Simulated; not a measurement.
Input file for the program:

Input:
```yaml
crystal:
  lattice:
    - [3.1819224389, 0.0, 0.0]
    - [-1.5909612195, 2.755625665, 0.0]
    - [0.0, 0.0, 13.06971847]
  atoms:
    - { symbol: W, position: [0.3333333333, 0.6666666667, 0.25] }
    - { symbol: W, position: [0.6666666667, 0.3333333333, 0.75] }
    - { symbol: S, position: [0.3333333333, 0.6666666667, 0.6306616768] }
    - { symbol: S, position: [0.6666666667, 0.3333333333, 0.3693383232] }
    - { symbol: S, position: [0.6666666667, 0.3333333333, 0.1306616768] }
    - { symbol: S, position: [0.3333333333, 0.6666666667, 0.8693383232] }
kpoints:
  mp_grid: { grid: [10, 10, 3] }
  band_path:
    path:
      - [[0.0, 0.0, 0.0], [0.5, 0.0, 0.0], [0.3333333333, 0.3333333333, 0.0], [0.0, 0.0, 0.0], [0.0, 0.0, 0.5], [0.5, 0.0, 0.5], [0.3333333333, 0.3333333333, 0.5], [0.0, 0.0, 0.5]]  # Γ-M-K-Γ-A-L-H-A
      - [[0.5, 0.0, 0.5], [0.5, 0.0, 0.0]]  # L-M
      - [[0.3333333333, 0.3333333333, 0.5], [0.3333333333, 0.3333333333, 0.0]]  # H-K
      - [VBM, CBM]
    npoints: 12
hamiltonian:
  xc: r2scan
  pseudopotentials: { paw: { folder: ./paw }, kind: paw }
scf:
  n_extra_bands: 12
  convergence: { dr2_threshold: 0.0000000001 }
  occupations: { method: fixed }
checkpoint: { write: static.run }
output:
  forces: true
  stress: true
  eigenvalues: true
  cutoff_correction: 700 eV
  dos:
    e_range: [-15.0, 12.0]
    de: 0.05
    nscf_kmesh: { grid: [15, 15, 4] }
    projected: { site_lists: { cell: [S, W] } }
```

Output (shortened):

```
Pseudopotential: W, paw, valence charge 14
Pseudopotential: S, paw, valence charge 6
Functional definition: r2SCAN
Crystal: 6 atoms, lattice volume = 114.598 Å³
Basis set: ecut = 500 eV, 2897 PW (Γ), exchange–correlation on 96×96×384 points (64 copies of the dense FFT grid, shifted against one another)
Bands: 38, of which v1, the nominal top of the filled ones, is band 26 counted from 1 (25 counted from 0)
Symmetry: 24 space group operations
Space group: P63/mmc (ITA 194), of the structure as read, at distance tolerance 4.9e-5 Å
k-points: 28 of 300
SCF iter   1: F=—  HF=-24425.423558 eV  |F-HF|=—  |Δ(HF+E_count)|=         —  Δρ=3.91e-2  dr2=2.44e0  dr2_τ=1.48e-1  ethr=3.10e-3  ⟨swp⟩=5.0  Hψ=4576  notcnv=0  defer=248
preconditioner: auto → Resta (q_TF=auto, 2.392 Å⁻¹)
SCF iter   2: F=—  HF=-24425.272152 eV  |F-HF|=—  |Δ(HF+E_count)|=   1.51e-1  Δρ=2.32e-2  dr2=6.92e-1  dr2_τ=1.19e-2  ethr=3.10e-3  ⟨swp⟩=2.9  Hψ=1722  notcnv=0  defer=244
SCF iter   3: F=—  HF=-24425.220075 eV  |F-HF|=—  |Δ(HF+E_count)|=   5.21e-2  Δρ=5.43e-3  dr2=6.47e-2  dr2_τ=8.61e-3  ethr=1.33e-3  ⟨swp⟩=2.1  Hψ=1560  notcnv=0  defer=248
SCF iter   4: F=—  HF=-24425.214907 eV  |F-HF|=—  |Δ(HF+E_count)|=   5.17e-3  Δρ=2.43e-3  dr2=9.12e-3  dr2_τ=1.08e-3  ethr=1.24e-4  ⟨swp⟩=2.7  Hψ=1414  notcnv=0  defer=276
SCF iter   5: F=—  HF=-24425.215429 eV  |F-HF|=—  |Δ(HF+E_count)|=   5.23e-4  Δρ=6.31e-4  dr2=6.69e-4  dr2_τ=2.81e-5  ethr=1.75e-5  ⟨swp⟩=2.1  Hψ=1459  notcnv=0  defer=278
SCF iter   6: F=—  HF=-24425.215593 eV  |F-HF|=—  |Δ(HF+E_count)|=   1.64e-4  Δρ=1.66e-4  dr2=5.04e-5  dr2_τ=1.19e-6  ethr=1.29e-6  ⟨swp⟩=2.2  Hψ=1446  notcnv=0  defer=277
SCF iter   7: F=—  HF=-24425.215618 eV  |F-HF|=—  |Δ(HF+E_count)|=   2.47e-5  Δρ=2.82e-5  dr2=1.18e-6  dr2_τ=5.83e-8  ethr=9.70e-8  ⟨swp⟩=2.0  Hψ=1430  notcnv=0  defer=202
SCF iter   8: F=—  HF=-24425.215623 eV  |F-HF|=—  |Δ(HF+E_count)|=   5.33e-6  Δρ=5.07e-6  dr2=2.98e-8  dr2_τ=2.18e-9  ethr=2.27e-9  ⟨swp⟩=2.1  Hψ=1690  notcnv=0  defer=134
SCF iter  10: F=-24425.215623 eV  HF=-24425.215623 eV  |F-HF|=1.09e-11  |Δ(HF+E_count)|=  2.95e-10  Δρ=1.30e-7  dr2=3.57e-11  dr2_τ=1.82e-12  ethr=1.00e-12  ⟨swp⟩=15.1  Hψ=7907  notcnv=0
SCF 1 converged in 10 iterations: F = -24425.215623 eV  dr2 = 3.57e-11
NSCF: frozen V_eff on 28 k-points
NSCF: frozen V_eff on 28 k-points
NSCF: frozen V_eff on 28 k-points
NSCF: frozen V_eff on 5 k-points
NSCF: frozen V_eff on 13 k-points
NSCF: frozen V_eff on 13 k-points
NSCF: frozen V_eff on 13 k-points
NSCF: frozen V_eff on 11 k-points
NSCF: frozen V_eff on 13 k-points
NSCF: frozen V_eff on 7 k-points
NSCF: frozen V_eff on 124 k-points
NSCF: frozen V_eff on 81 k-points
SCF converged after 10 iterations
Free energy (F): -24425.215623 eV
Harris-Foulkes:  -24425.215623 eV  (|F-HF|=1.09e-11)
Internal energy: -24425.215623 eV  (E = F + TS)
E sigma→0 (E₀):  -24425.215623 eV
Estimated correction to a cutoff of 700 eV: -0.006967 eV
Fermi energy:    10.207692 eV
--- Per-component energies (eV) ---
  E_band       = -477.966293
  E_kinetic    = 1268.787400
  E_local      = -3960.294150  (includes V_loc(G=0)·N_el)
  E_nonlocal   = 87.489501
  E_hartree    = 1662.524760
  E_xc         = -837.798425
  E_vxc        = -863.343814  (∫ρ·V_xc dr)
  E_paw        = -19683.317402  (= ΣΔE_a)
  E_vpaw       = -379.158146  (= ΣTr[D̂ρ^β])
  E_aug_tail   = 0.000135  (compensation charges beyond the density's cutoff)
  E_vtau       = 43.503525  (kinetic-family band-sum trace: ∫τ·v_τ [+ j·A + Jᵃ·Aᵃ] dr)
  E_ewald      = -2960.992069
  E_core_change = -1.615374  (= ΣΔE_core)
  E_smearing   =  0.000000  (= −TS)
  E_closure    = 0.000000  (closes the sum)
  Σ components = -24425.215623   (vs F -24425.215623, Δ=0.00e0)
  [band-id]    e_kinetic+e_local+e_nonlocal+2·e_hartree+e_vxc+e_vpaw+e_augmentation_tail+e_vtau = -477.966029   (vs E_band -477.966293, Δ=2.64e-4)
--- Forces (eV/Å), atoms counted from 1 ---
  atom   1  W      0.00000000     0.00000000     0.00000000
  atom   2  W      0.00000000     0.00000000     0.00000000
  atom   3  S      0.00000000     0.00000000     0.00117732
  atom   4  S      0.00000000     0.00000000    -0.00117732
  atom   5  S      0.00000000     0.00000000     0.00117732
  atom   6  S      0.00000000     0.00000000    -0.00117732
  max |Σ_I F_I| component: 1.16e-17 eV/Å
--- Stress (GPa, compression-positive) ---
        0.000559       0.000000       0.000000
        0.000000       0.000559       0.000000
        0.000000       0.000000      -0.007397
  P = ⅓ Tr σ = -0.0021 GPa (-0.021 kbar)
--- Band table (eV; the first three rows and the last of 28) ---
  k-point 0: bands = ["-66.2288", "-66.2287", "-29.8322", "-29.8321", "-29.6763", "-29.6763", "-29.6763", "-29.6763", "-5.8763", "-5.7731", "-4.1783", "-3.9720", "2.7345", "3.3636", "6.6110", "6.6110", "6.6171", "6.6171", "6.7378", "7.8893", "7.8893", …
  k-point 1: bands = ["-66.2288", "-66.2287", "-29.8322", "-29.8322", "-29.6763", "-29.6763", "-29.6763", "-29.6763", "-5.8523", "-5.8008", "-4.1255", "-4.0225", "2.8724", "3.1828", "6.6125", "6.6125", "6.6156", "6.6156", "7.0678", "7.7951", "7.8947", …
  k-point 2: bands = ["-66.2269", "-66.2269", "-29.8257", "-29.8257", "-29.7113", "-29.7113", "-29.6844", "-29.6844", "-5.7052", "-5.6021", "-4.1132", "-3.9163", "2.9364", "3.5644", "6.1876", "6.2000", "6.4109", "6.7735", "6.7834", "7.2044", "7.6298", …
  k-point 27: bands = ["-66.2078", "-66.2078", "-29.9596", "-29.9596", "-29.8835", "-29.8835", "-29.7566", "-29.7566", "-3.3570", "-3.3460", "-3.1955", "-3.1844", "3.7211", "3.7569", "3.8900", "3.9075", "5.1884", "5.1888", "5.5692", "5.6405", "6.1707", …
```

Cost: very roughly 90 core-seconds on shared cores.

Space group P6_3/mmc. The r²SCAN relaxation kept the symmetry of its start. No spin polarisation was allowed. A crystal of weakly bound layers computed without a dispersion correction: the cell and the soft elastic constants depend strongly on that. Spin–orbit coupling is left out wherever it is not named.

Potentials: the earlier of the program's two PAW sets. The files were generated under PBE; for other functionals the program regenerates the frozen cores, and for LDA and PBEsol the local potential too.

The program is a plane-wave DFT code.
